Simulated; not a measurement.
Input:

Input:
```yaml
crystal:
  lattice:
    - [0.0, 3.2064408675, 3.2064408675]
    - [3.2064408675, 0.0, 3.2064408675]
    - [3.2064408675, 3.2064408675, 0.0]
  atoms:
    - { symbol: Sn, position: [0.0, 0.0, 0.0] }
    - { symbol: Te, position: [0.5, 0.5, 0.5] }
kpoints:
  mp_grid: { grid: [11, 11, 11] }
basis: { xc_grid: 2 }
hamiltonian:
  xc: pbe
  pseudopotentials: { paw: { folder: ./paw }, kind: paw }
scf:
  occupations: { method: gaussian, width: 0.05 }
relax:
  f_tol: 0.01
  max_steps: 60
  cell: { stress_tol: 0.008 }
output: { eigenvalues: true }
```

Output (shortened):

```
Pseudopotential: Sn, paw, valence charge 14
Pseudopotential: Te, paw, valence charge 16
Functional definition: PBE
Crystal: 2 atoms, lattice volume = 65.933 Å³
Basis set: ecut = 420 eV, 1243 PW (Γ), exchange–correlation on 64×64×64 points (8 copies of the dense FFT grid, shifted against one another)
Bands: 19, of which v1, the nominal top of the filled ones, is band 15 counted from 1 (14 counted from 0)
Symmetry: 48 space group operations
Space group: Fm-3m (ITA 225), of the structure as read, at distance tolerance 4.0e-5 Å
k-points: 56 of 1331
SCF iter   1: F=—  HF=-13004.920558 eV  |F-HF|=—  |Δ(HF+E_count)|=         —  Δρ=1.14e-2  dr2=1.05e-1  ethr=3.10e-3  ⟨swp⟩=7.1  Hψ=5999  notcnv=0
preconditioner: auto → none
SCF iter   2: F=—  HF=-13004.919110 eV  |F-HF|=—  |Δ(HF+E_count)|=   1.45e-3  Δρ=5.90e-3  dr2=2.86e-2  ethr=3.49e-4  ⟨swp⟩=2.0  Hψ=1738  notcnv=0
SCF iter   3: F=—  HF=-13004.920496 eV  |F-HF|=—  |Δ(HF+E_count)|=   1.39e-3  Δρ=6.08e-4  dr2=1.75e-4  ethr=9.53e-5  ⟨swp⟩=2.0  Hψ=1532  notcnv=0
SCF iter   4: F=—  HF=-13004.920434 eV  |F-HF|=—  |Δ(HF+E_count)|=   6.17e-5  Δρ=1.52e-4  dr2=4.41e-6  ethr=5.84e-7  ⟨swp⟩=3.1  Hψ=2177  notcnv=0
SCF iter   5: F=—  HF=-13004.920449 eV  |F-HF|=—  |Δ(HF+E_count)|=   1.50e-5  Δρ=2.39e-5  dr2=1.36e-7  ethr=1.47e-8  ⟨swp⟩=3.0  Hψ=1889  notcnv=0
SCF iter   6: F=-13004.920450 eV  HF=-13004.920450 eV  |F-HF|=3.14e-8  |Δ(HF+E_count)|=   6.56e-7  Δρ=6.33e-6  dr2=2.46e-8  ethr=3.33e-10  ⟨swp⟩=7.1  Hψ=5617  notcnv=0
SCF 1 converged in 6 iterations: F = -13004.920450 eV  dr2 = 2.46e-8
relax step   1: F+E_penalty+E_count = -13004.92044984 eV  Δ(F+E_penalty+E_count) = +0.000e0 eV  max|allowed force component| = 0.0 eV/Å  Δτ_max = 0.0000 Å  P = -0.063 GPa  Ω = 65.933 Å³  (6 SCF iters, dr2 threshold 1.00e-7 eV, accepted)
Crystal: 2 atoms, lattice volume = 65.809 Å³
iter 1 solved again at ethr=2.08e-8 eV; its pass at ethr=3.10e-3 eV (dr2=6.25e-6 eV) is discarded
SCF iter   1: F=—  HF=-13004.920481 eV  |F-HF|=—  |Δ(HF+E_count)|=         —  Δρ=4.79e-5  dr2=3.52e-6  ethr=2.08e-8  ⟨swp⟩=3.0  Hψ=7105  notcnv=0
preconditioner: auto → none
SCF iter   2: F=—  HF=-13004.920481 eV  |F-HF|=—  |Δ(HF+E_count)|=   1.79e-7  Δρ=1.87e-5  dr2=4.34e-7  ethr=1.17e-8  ⟨swp⟩=2.0  Hψ=1318  notcnv=0
SCF iter   3: F=—  HF=-13004.920481 eV  |F-HF|=—  |Δ(HF+E_count)|=   5.25e-8  Δρ=8.66e-6  dr2=6.77e-8  ethr=1.45e-9  ⟨swp⟩=2.3  Hψ=1558  notcnv=0
SCF iter   4: F=-13004.920481 eV  HF=-13004.920481 eV  |F-HF|=1.42e-9  |Δ(HF+E_count)|=   2.37e-8  Δρ=2.28e-6  dr2=4.75e-9  ethr=3.33e-11  ⟨swp⟩=4.5  Hψ=4742  notcnv=0
SCF 2 converged in 4 iterations: F = -13004.920481 eV  dr2 = 4.75e-9
relax step   2: F+E_penalty+E_count = -13004.92048110 eV  Δ(F+E_penalty+E_count) = -3.125e-5 eV  max|allowed force component| = 0.0 eV/Å  Δτ_max = 0.0000 Å  P = +0.012 GPa  Ω = 65.809 Å³  energy of the carried Pulay correction = +1.161e-5 eV  (4 SCF iters, …
Crystal: 2 atoms, lattice volume = 65.829 Å³
iter 1 solved again at ethr=4.11e-10 eV; its pass at ethr=3.10e-3 eV (dr2=1.23e-7 eV) is discarded
SCF iter   1: F=—  HF=-13004.920479 eV  |F-HF|=—  |Δ(HF+E_count)|=         —  Δρ=6.94e-6  dr2=8.25e-8  ethr=4.11e-10  ⟨swp⟩=3.0  Hψ=7133  notcnv=0
preconditioner: auto → none
SCF iter   2: F=—  HF=-13004.920480 eV  |F-HF|=—  |Δ(HF+E_count)|=   9.40e-7  Δρ=2.50e-6  dr2=8.62e-9  ethr=2.75e-10  ⟨swp⟩=2.0  Hψ=1325  notcnv=0
SCF iter   3: F=—  HF=-13004.920480 eV  |F-HF|=—  |Δ(HF+E_count)|=   2.56e-9  Δρ=9.38e-7  dr2=7.05e-10  ethr=2.87e-11  ⟨swp⟩=2.2  Hψ=1530  notcnv=0
SCF iter   4: F=-13004.920480 eV  HF=-13004.920480 eV  |F-HF|=5.46e-12  |Δ(HF+E_count)|=  2.36e-11  Δρ=1.21e-7  dr2=9.94e-12  ethr=1.29e-12  ⟨swp⟩=4.7  Hψ=3964  notcnv=0
SCF 3 converged in 4 iterations: F = -13004.920480 eV  dr2 = 9.94e-12
relax step   3: F+E_penalty+E_count = -13004.92047997 eV  Δ(F+E_penalty+E_count) = +1.126e-6 eV  max|allowed force component| = 0.0 eV/Å  Δτ_max = 0.0000 Å  P =  0.000 GPa  Ω = 65.829 Å³  energy of the carried Pulay correction = +9.697e-6 eV  (4 SCF iters, …
Crystal: 2 atoms, lattice volume = 65.829 Å³
iter 1 solved again at ethr=1.79e-7 eV; its pass at ethr=3.10e-3 eV (dr2=5.38e-5 eV) is discarded
SCF iter   1: F=—  HF=-13004.920473 eV  |F-HF|=—  |Δ(HF+E_count)|=         —  Δρ=7.71e-7  dr2=1.82e-10  ethr=1.79e-7  ⟨swp⟩=3.2  Hψ=9072  notcnv=0
preconditioner: auto → none
SCF iter   2: F=—  HF=-13004.920473 eV  |F-HF|=—  |Δ(HF+E_count)|=   1.55e-7  Δρ=7.96e-7  dr2=1.95e-10  ethr=6.08e-13 (applied; sched 1.00e-12)  ⟨swp⟩=4.1  Hψ=3312  notcnv=0
SCF iter   3: F=—  HF=-13004.920473 eV  |F-HF|=—  |Δ(HF+E_count)|=  1.02e-10  Δρ=5.29e-7  dr2=6.95e-11  ethr=6.52e-13 (applied; sched 1.00e-12)  ⟨swp⟩=2.0  Hψ=1899  notcnv=0
SCF iter   4: F=—  HF=-13004.920473 eV  |F-HF|=—  |Δ(HF+E_count)|=  2.91e-11  Δρ=1.40e-7  dr2=8.94e-12  ethr=2.32e-13 (applied; sched 1.00e-12)  ⟨swp⟩=2.0  Hψ=1932  notcnv=0
SCF iter   5: F=—  HF=-13004.920473 eV  |F-HF|=—  |Δ(HF+E_count)|=  1.09e-11  Δρ=4.04e-8  dr2=1.31e-12  ethr=2.98e-14 (applied; sched 1.00e-12)  ⟨swp⟩=2.0  Hψ=1977  notcnv=0
SCF iter   6: F=-13004.920473 eV  HF=-13004.920473 eV  |F-HF|=7.28e-12  |Δ(HF+E_count)|=  3.64e-12  Δρ=2.44e-8  dr2=2.17e-13  ethr=1.00e-12  ⟨swp⟩=5.5  Hψ=4198  notcnv=0
SCF 4 converged in 6 iterations: F = -13004.920473 eV  dr2 = 2.17e-13
relax step   4: F+E_penalty+E_count = -13004.92047254 eV  Δ(F+E_penalty+E_count) = +7.427e-6 eV  max|allowed force component| = 0.0 eV/Å  Δτ_max = 0.0000 Å  P =  0.000 GPa  Ω = 65.829 Å³  stress off target by 1.77e-5 GPa  SCF on the basis re-selected at this …
basis re-selected at this cell: Δ(F+E_penalty+E_count) = +7.427e-6 eV, ΔP = +0.000 GPa vs the last step
the relaxation is at rest under the 48 symmetry operations that the run kept from its start: a minimum is not shown …
SCF converged after 6 iterations
Stability not checked: this state was not tested for a lower state beside it, because too few of the mixer's solves of this state at the end of the SCF gave a …
Free energy (F): -13004.920473 eV
Harris-Foulkes:  -13004.920473 eV  (|F-HF|=7.28e-12)
Internal energy: -13004.920473 eV  (E = F + TS)
E sigma→0 (E₀):  -13004.920473 eV
Fermi energy:    8.980214 eV
--- Per-component energies (eV) ---
  E_band       = -372.202898
  E_kinetic    = 337.346434
  E_local      = -2758.075172  (includes V_loc(G=0)·N_el)
  E_nonlocal   = 211.038576
  E_hartree    = 1368.218056
  E_xc         = -247.584698
  E_vxc        = -180.976917  (∫ρ·V_xc dr)
  E_paw        = -9039.591823  (= ΣΔE_a)
  E_vpaw       = -717.972338  (= ΣTr[D̂ρ^β])
  E_aug_tail   = 0.000388  (compensation charges beyond the density's cutoff)
  E_ewald      = -2876.272233
  E_smearing   =  0.000000  (= −TS)
  E_closure    =  0.000000  (closes the sum)
  Σ components = -13004.920473   (vs F -13004.920473, Δ=0.00e0)
  [band-id]    e_kinetic+e_local+e_nonlocal+2·e_hartree+e_vxc+e_vpaw+e_augmentation_tail = -372.202917   (vs E_band -372.202898, Δ=-1.99e-5)
--- Forces (eV/Å), atoms counted from 1 ---
  atom   1  Sn     0.00000000     0.00000000     0.00000000
  atom   2  Te     0.00000000     0.00000000     0.00000000
  max |Σ_I F_I| component: 0.0 eV/Å
--- Stress (GPa, compression-positive) ---
       -0.000018       0.000000       0.000000
        0.000000      -0.000018       0.000000
        0.000000       0.000000      -0.000018
  P = ⅓ Tr σ =  0.0000 GPa ( 0.000 kbar)
--- Band table (eV; the first three rows and the last of 56) ---
  k-point 0: bands = ["-27.9732", "-27.9732", "-27.9703", "-27.9703", "-27.9703", "-12.9400", "-12.9400", "-12.9381", "-12.9381", "-12.9381", "-3.4900", "4.0750", "6.9417", "6.9417", "6.9417", "12.1916", "12.1916", "12.1916", "13.8119"]
  k-point 1: bands = ["-27.9732", "-27.9732", "-27.9703", "-27.9703", "-27.9703", "-12.9403", "-12.9403", "-12.9380", "-12.9377", "-12.9377", "-3.4254", "3.7414", "6.9535", "6.9535", "7.1756", "11.8272", "11.8272", "11.8334", "13.7543"]
  k-point 2: bands = ["-27.9732", "-27.9732", "-27.9703", "-27.9702", "-27.9702", "-12.9413", "-12.9413", "-12.9377", "-12.9366", "-12.9366", "-3.2379", "2.9966", "6.9934", "6.9934", "7.6324", "11.0952", "11.0952", "11.1065", "13.8349"]
  k-point 55: bands = ["-27.9734", "-27.9729", "-27.9701", "-27.9699", "-27.9694", "-12.9493", "-12.9404", "-12.9361", "-12.9346", "-12.9298", "-2.0150", "1.6962", "4.3470", "4.7074", "7.9764", "9.9296", "13.2432", "13.7661", "14.4152"]
--- Relaxed structure (3 steps of the walk, 3 accepted, 1 SCFs on fresh bases) ---
  F+E_penalty+E_count = -13004.92047254 eV   max|allowed force component| = 0.0 eV/Å   (the final SCF, on the basis selected at the relaxed cell)
  cell:  # Å, volume = 65.8293 Å³
    - [0.0, 3.2047668206231488, 3.2047668206231488]
    - [3.2047668206231488, 0.0, 3.2047668206231488]
    - [3.2047668206231488, 3.2047668206231488, 0.0]
  atoms:
    - { symbol: Sn, position: [0.0, 0.0, 0.0] }
    - { symbol: Te, position: [0.5, 0.5, 0.5] }
```

Cost: about 16 core-seconds (a rough figure) on shared cores.

The cell was relaxed with PBE under the symmetry of its start. Scalar-relativistic: spin–orbit coupling is off unless named, which matters more the heavier the elements.

Potentials: the earlier of the program's two PAW sets.

The program is a plane-wave DFT code.
